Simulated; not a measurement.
**Energy ranking of NdBAu2 structures**

Level of theory: DFT PBE, scalar-relativistic, plane waves, PAW, and for the lanthanide a 4f-in-core norm-conserving potential. Settings: cutoff 660 eV, Γ-centred meshes spaced at most about 0.3 Å⁻¹, and about 0.25 Å⁻¹ or finer for metals (2π included), Gaussian smearing. No spin polarisation.

Formation energies are uncorrected and refer to the elements' standard structures at the same level.

All energies are static (0 K, no zero-point motion). Larger cells and other orderings weren't all tried, so the list isn't exhaustive. These runs have no spin–orbit coupling, which can matter for Au.

Invented guesses were relaxed alike, and ends that match in structure were merged. ΔE counts from the first row. Coordination counts Au or Nd atoms around B (for each partner element, those within 1.25 times its shortest distance or 1.15 times the sum of covalent radii, where it is the nearest in units of that sum or under 1.3; a plus sign parts groups by distance over the sum of covalent radii; the shortest distance is added where it exceeds 1.18 times the sum of covalent radii). The ends were matched against large subsets of the Crystallography Open Database and the Materials Project, so a missing match doesn't prove that a structure is unreported.

| # | reached from | type and space group | atoms | Å³/atom | coordination | ΔE (meV/atom) | gap on mesh (eV) | in databases |
| --- | --- | --- | --- | --- | --- | --- | --- | --- |
| 1 | TbNiSb2 type (P4/nmm) | P4/nmm (No. 129) | 8 | 19.5 | B 8 | 0 | 0.00 | no match |
| 2 | LiCrS2 type (P-3m1) | P-3m1 (No. 164) | 4 | 20.1 | B 8 | 245 | 0.00 | no match |
| 3 | NaLi2N type (P6/mmm) | P6/mmm (No. 191) | 4 | 21.5 | B 2+6 | 444 | 0.00 | no match |
| 4 | GaFeNi2 type (P4/mmm) | P4/mmm (No. 123) | 4 | 19.6 | B 4 | 455 | 0.00 | no match |
| 5 | KNaH2 type (P4/mmm) | P4/mmm (No. 123) | 4 | 22.8 | B 6 from 2.8 Å | 970 | 0.00 | no match |

The lowest: Space group P4/nmm (No. 129), tetragonal, a = 4.147 Å, c = 9.077 Å. Nd has 4 B at 3.01 Å, 9 Au at 3.09–3.20 Å and 4 Nd at 4.15 Å; B has 4 Au at 2.26 Å, 4 B at 2.93 Å and 4 Nd at 3.01 Å; around Au on a site of symmetry -4m2 lie 4 Au at 2.93 Å and 4 Nd at 3.14 Å; Au on a site of symmetry 4mm has 4 B at 2.26 Å, 5 Nd at 3.09–3.20 Å and 4 Au at 3.45 Å. Its energy over the elements is −0.22 eV/atom. A negative formation energy is needed for stability but isn't enough: competing phases decide. An observed structure of this formula, if there is one, may be missing.

```cif
data_structure
_symmetry_space_group_name_H-M 'P 1'
_symmetry_Int_Tables_number 1
_cell_length_a 4.1466
_cell_length_b 4.1466
_cell_length_c 9.0771
_cell_angle_alpha 90.000
_cell_angle_beta 90.000
_cell_angle_gamma 90.000
_cell_volume 156.07
loop_
_atom_site_label
_atom_site_type_symbol
_atom_site_fract_x
_atom_site_fract_y
_atom_site_fract_z
_atom_site_occupancy
Nd1 Nd 0.00000 0.50000 0.74037 1
Nd2 Nd 0.50000 0.00000 0.25963 1
B1 B 0.50000 0.50000 0.50000 1
B2 B 0.00000 0.00000 0.50000 1
Au1 Au 0.50000 0.50000 0.00000 1
Au2 Au 0.00000 0.00000 0.00000 1
Au3 Au 0.00000 0.50000 0.39955 1
Au4 Au 0.50000 0.00000 0.60045 1
```

The second: Space group P-3m1 (No. 164), trigonal, a = 3.981 Å, c = 5.871 Å. Around Nd lie 2 B at 2.94 Å, 6 Au at 3.10 Å and 6 Nd at 3.98 Å; B is surrounded by 6 Au at 2.45 Å and 2 Nd at 2.94 Å; Au has 3 B at 2.45 Å, 3 Au at 2.87 Å and 3 Nd at 3.10 Å. Counting Au or Nd atoms around B, the first and the second both have B 8. Cells relaxed within their symmetry can be saddle points.

```cif
data_structure
_symmetry_space_group_name_H-M 'P-3m1'
_symmetry_Int_Tables_number 164
_cell_length_a 3.9810
_cell_length_b 3.9810
_cell_length_c 5.8705
_cell_angle_alpha 90.000
_cell_angle_beta 90.000
_cell_angle_gamma 120.000
_cell_volume 80.57
loop_
_atom_site_label
_atom_site_type_symbol
_atom_site_symmetry_multiplicity
_atom_site_Wyckoff_symbol
_atom_site_fract_x
_atom_site_fract_y
_atom_site_fract_z
_atom_site_occupancy
Nd1 Nd 1 a 0.00000 0.00000 0.00000 1
B1 B 1 b 0.00000 0.00000 0.50000 1
Au1 Au 2 d 0.33333 0.66667 0.35314 1
```

Some types were kept out of the candidates beforehand, so the set may lack a known form.

The lanthanide is trivalent by construction, without f bands, f moments or other valences. The reference runs of the other elements, and any phases without the lanthanide, used 420 eV, which shifts energies against them by under 10 meV/atom. The lanthanide's reference is the lowest of its hcp, dhcp and fcc cells.
